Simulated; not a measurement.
MgBr$_{2}$:
```cif
data_Br2Mg
_chemical_formula_sum 'Mg1 Br2'
_space_group_name_H-M_alt 'P-3m1'
_space_group_IT_number 164
_space_group_name_Hall '-P 3 2"'
_cell_length_a 3.88320
_cell_length_b 3.88320
_cell_length_c 7.26981
_cell_angle_alpha 90.000
_cell_angle_beta 90.000
_cell_angle_gamma 120.000
loop_
_atom_site_label
_atom_site_type_symbol
_atom_site_symmetry_multiplicity
_atom_site_Wyckoff_symbol
_atom_site_fract_x
_atom_site_fract_y
_atom_site_fract_z
_atom_site_occupancy
Mg1 Mg 1 a 0.00000 0.00000 0.00000 1
Br1 Br 2 d 0.33333 0.66667 0.20730 1
```

Relaxed at zero pressure with DFT-PBE with PAW potentials.

Problem. The volume is raised by 6 % and shape and atoms relax at that volume. What pressure results, and how do the axes share the change?

Solution. About −0.05 GPa (a slight tension); a 0.1 %, b 0.1 %, c 5.9 %; the energy rises by less than 1 meV/atom.

Problem. The gap sampled on the k-mesh is 4.47 eV before. And after?

Solution. 4.51 eV.

Problem. Give the new structure.

Solution. 
Space group P-3m1 (No. 164); a = 3.885 Å, b = 3.885 Å, c = 7.697 Å, α = 90.00°, β = 90.00°, γ = 120.00°

```
atom  site  symmetry       x       y       z
----  ----  --------  ------  ------  ------
Mg      1a      -3m.  0.0000  0.0000  0.0000
Br      2d       3m.  0.3333  0.6667  0.1957
```

The phase is kept; no other phase was compared at this pressure.

The workflow started from an entry of the Crystallography Open Database (COD). Its standing as an ambient phase is unchecked. The cell was relaxed with PBE under the symmetry of its start; whether a distortion lowers the energy is not shown. The volume lies over 15 % above that of the measured cell of this phase, mostly through a longer c axis: PBE without a dispersion correction barely binds the layers. The cell, the near-zero pressure on stretching and the soft elastic constants depend strongly on that. Spin–orbit coupling is left out wherever it is not named.

Potentials: the later of the program's two PAW sets.
